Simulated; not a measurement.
FeS2:
Space group Pnnm (No. 58); a = 4.4388 Å, b = 5.4095 Å, c = 3.3896 Å, α = β = γ = 90.00°

```json
[
 {"atom": "Fe", "site": "2a", "symmetry": "..2/m", "x": "0.0000", "y": "0.0000", "z": "0.0000"},
 {"atom": "S", "site": "4g", "symmetry": "..m", "x": "0.2063", "y": "0.3752", "z": "0.0000"}
]
```

Relaxed at zero pressure with DFT-PBE with PAW potentials.

Q: The volume is lowered by 3 % and shape and atoms relax at that volume. What pressure results, and how do the axes share the change?

A: 4.9 GPa; a -1.1 %, b -0.9 %, c -1.0 %; the energy rises by 6 meV/atom.

Q: Give the new structure.

A: 
Space group Pnnm (No. 58); a = 4.3895 Å, b = 5.3582 Å, c = 3.3567 Å, α = 90.00°, β = 90.00°, γ = 90.00°

```csv
atom,site,symmetry,x,y,z
Fe,2a,..2/m,0.0000,0.0000,0.0000
S,4g,..m,0.2055,0.3752,0.0000
```

The phase is kept; no other phase was compared at this pressure.

The cell was relaxed with PBE under the symmetry of its start; phonons on a q-mesh show no instability. The workflow began spin-polarised and lost its moments.

Potentials: the later of the program's two PAW sets.
